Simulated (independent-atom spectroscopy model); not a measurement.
# X-ray reflectivity of InSb / Pd / Cr / Au / Si

Model calculation of the specular X-ray reflectivity by Parratt recursion with Névot-Croce roughness and Henke factors; no beam divergence or background; θ is the grazing angle of incidence, not 2θ. Photon energy 8047.8 eV; layers from the top.

```
layer  density (g/cm³)  thickness (nm)  roughness of its top (nm)
 InSb             5.77            13.9                       0.39
   Pd             10.6            55.8                        0.8
   Cr             7.11            50.1                       0.92
   Au             17.6             4.1                       0.15
   Si             2.33       substrate                       0.98
```

(θ (°), log₁₀ R): (0.060, -0.02), (0.070, -0.02), (0.080, -0.02), (0.090, -0.03), (0.100, -0.03), (0.110, -0.03), (0.120, -0.04), (0.130, -0.04), (0.140, -0.04), (0.150, -0.05), (0.160, -0.05), (0.170, -0.06), (0.180, -0.06), (0.190, -0.07), (0.200, -0.07), (0.210, -0.08), (0.220, -0.08), (0.230, -0.09), (0.240, -0.10), (0.250, -0.11), (0.260, -0.12), (0.270, -0.13), (0.280, -0.14), (0.290, -0.16), (0.300, -0.18), (0.310, -0.21), (0.320, -0.24), (0.330, -0.29), (0.340, -0.35), (0.350, -0.44), (0.360, -0.58), (0.370, -0.81), (0.380, -1.14), (0.390, -1.36), (0.400, -1.08), (0.410, -0.79), (0.420, -0.64), (0.430, -0.58), (0.440, -0.59), (0.450, -0.66), (0.460, -0.76), (0.470, -0.87), (0.480, -0.97), (0.490, -1.12), (0.500, -1.26), (0.510, -1.37), (0.520, -1.59), (0.530, -1.78), (0.540, -2.22), (0.550, -2.21)

The reflectivity stays below one half from 0.34° on. Away from its ends the grid shows 1 minimum deeper than 0.02 in log₁₀ R, and log₁₀ R is -2.2 at 0.55°. Above the critical angle this step would barely resolve the fastest fringes.
